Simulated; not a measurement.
The relaxed structure here is a generated cell of PtSe2: the first start was made by a random draw of sites in a space group, and the end was not matched to a known phase here, so it may be hypothetical. Known forms of PtSe2 include space group No. 164.

One stationary structure of PtSe2. All values below come from PBE (plane waves to 420 eV, PAW, scalar-relativistic).

```cif
data_Pt2Se4
_chemical_formula_sum 'Pt2 Se4'
_space_group_name_H-M_alt 'P 1'
_space_group_IT_number 1
_cell_length_a 7.50520
_cell_length_b 7.50520
_cell_length_c 2.94003
_cell_angle_alpha 90.000
_cell_angle_beta 90.000
_cell_angle_gamma 120.000
loop_
_space_group_symop_operation_xyz
  'x, y, z'
loop_
_atom_site_label
_atom_site_type_symbol
_atom_site_fract_x
_atom_site_fract_y
_atom_site_fract_z
_atom_site_occupancy
Pt1 Pt 0.33333 0.66667 0.50000 1
Pt2 Pt 0.66667 0.33333 0.50000 1
Se1 Se 0.00000 0.00000 0.50000 1
Se2 Se 0.50000 0.00000 0.00000 1
Se3 Se 0.00000 0.50000 0.00000 1
Se4 Se 0.50000 0.50000 0.00000 1
```

**Question.** Find the space group and the Wyckoff positions (tolerance 0.01 Å).

**Answer.** Space group P6/mmm (No. 191); a = 7.505 Å, b = 7.505 Å, c = 2.940 Å, α = 90.00°, β = 90.00°, γ = 120.00°

```json
[
 {"atom": "Pt", "site": "2d", "symmetry": "-6m2", "x": "0.3333", "y": "0.6667", "z": "0.5000"},
 {"atom": "Se", "site": "1b", "symmetry": "6/mmm", "x": "0.0000", "y": "0.0000", "z": "0.5000"},
 {"atom": "Se", "site": "3f", "symmetry": "mmm", "x": "0.0000", "y": "0.5000", "z": "0.0000"}
]
```

**Question.** Give the shortest distances between elements (the closest pairs, up to four, under 3.6 Å).

**Answer.** Pt–Se 2.62 Å; Pt–Pt 2.94 Å; Se–Se 2.94 Å.

| Quantity | Value |
|---|---|
| Volume per atom | 23.90 Å³ |
| Band gap | no gap (metallic) |
| Density of states at the Fermi level | about 0.95 states/eV/atom (0.05 eV Fermi–Dirac broadening, 7×7×16 k-mesh) |
| Magnetic moment | net 0.16 μB/atom, ferromagnetic |

Spin state reached: ferromagnetic (net 0.16 μB/atom); other spin orders were not run from this start.

The run could not lose the symmetry of its start, so the end can be a saddle point.

All atoms sit on sites fixed by symmetry, so only the cell could relax.
